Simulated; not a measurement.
# Property card for two-dimensional WN4Si2

WN4Si2:
```xyz
7
Lattice="2.8907 0.0000 0.0000 -1.4454 2.5034 0.0000 0.0000 0.0000 40.0000" Properties=species:S:1:pos:R:3 pbc="T T F"
N      0.0000     1.6690    16.5242
Si     1.4454     0.8345    17.0173
N      1.4454     0.8345    18.7502
W      0.0000     0.0000    20.0000
N      1.4454     0.8345    21.2498
Si     1.4454     0.8345    22.9827
N      0.0000     1.6690    23.4758
```
Free-standing layer in the xy plane with vacuum along z and no interaction between images.

Method: plane-wave PAW r²SCAN+D4. Lattice and atoms are relaxed at this level; other levels are named.

Structure:

```yaml
In-plane lattice: a = 2.891 Å
distance_between_the_outermost_nuclei: 6.95 Å
```

Electronic structure:

```yaml
band_gap: 2.24 eV (indirect)
valence_band_maximum: at Γ
conduction_band_minimum: at K
Ionisation potential (Kohn–Sham): 5.18 eV
Electron affinity (Kohn–Sham): 2.93 eV
Electron effective mass, in the valley at K: 0.32 mₑ
Hole effective mass, in the valley at Γ: 1.2 mₑ
Electron effective mass with spin–orbit coupling, in the valley at K: 0.29 mₑ
Hole effective mass with spin–orbit coupling, in the valley at Γ: 1.2 mₑ
Gap with spin–orbit coupling: 2.23 eV
HSE06 gap on the r²SCAN+D4 cell: 2.71 eV
HSE06 ionisation potential: 5.53 eV
```

Charges:

```yaml
bader_charges: N -2.38 to -1.77, Si +3.19, W +1.93 e
```

Space group P-6m2 (MA2Z4 (prismatic core, outer Z over the empty site)-type). The layer was typed in or built on a layer type; whether it exists free-standing was not checked. The r²SCAN+D4 relaxation kept the symmetry of its start; whether a distortion lowers the energy is not shown. The run is not spin-polarised. Scalar-relativistic: spin–orbit coupling is off unless named, which matters more the heavier the elements.

Potentials: the later of the program's two PAW sets.
